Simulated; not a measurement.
Rb2PtCl6:
```yaml
crystal:
  lattice:
    - [0.00000, 4.99359, 4.99359]
    - [4.99359, 0.00000, 4.99359]
    - [4.99359, 4.99359, 0.00000]
  atoms:
    - { symbol: Rb, position: [0.25000, 0.25000, 0.25000] }
    - { symbol: Rb, position: [0.75000, 0.75000, 0.75000] }
    - { symbol: Pt, position: [0.00000, 0.00000, 0.00000] }
    - { symbol: Cl, position: [0.76617, 0.23383, 0.76617] }
    - { symbol: Cl, position: [0.23383, 0.76617, 0.23383] }
    - { symbol: Cl, position: [0.76617, 0.23383, 0.23383] }
    - { symbol: Cl, position: [0.23383, 0.76617, 0.76617] }
    - { symbol: Cl, position: [0.76617, 0.76617, 0.23383] }
    - { symbol: Cl, position: [0.23383, 0.23383, 0.76617] }
```

Relaxed with r²SCAN. Special points in fractions of this cell's reciprocal vectors: Γ (0.000, 0.000, 0.000); X (0.500, 0.000, 0.500); U (0.625, 0.250, 0.625); K (0.375, 0.375, 0.750); L (0.500, 0.500, 0.500); W (0.500, 0.250, 0.750).

### Question
List the band energies nearest the valence-band maximum at these points for r²SCAN with spin–orbit coupling (plane waves, PAW).

### Answer
In eV from the valence-band maximum; about four levels below and three above (degenerate sets whole), none deeper than 8.9 eV; points with the same levels are listed once.

```csv
k,below,above
Γ,-0.36 -0.36 -0.36 -0.36,2.86 2.86 2.86 2.86
X,-0.38 -0.38 0.00 0.00,1.99 1.99 2.85 2.85
U,-0.44 -0.44 -0.04 -0.04,2.19 2.19 2.72 2.72
L,-0.59 -0.59 -0.18 -0.18,2.58 2.58 2.60 2.60
W,-0.49 -0.49 -0.04 -0.04,2.23 2.23 2.66 2.66
```

Space group Fm-3m. The first step of the workflow began from a Materials Project structure, measured or hypothetical; the Crystallography Open Database files this formula in space group No. 225, but the cells were not matched. Its standing as an ambient phase is unchecked. The cell was relaxed with r²SCAN under the symmetry of its start; whether a distortion lowers the energy is not shown. The run is not spin-polarised.

Potentials: the later of the program's two PAW sets.
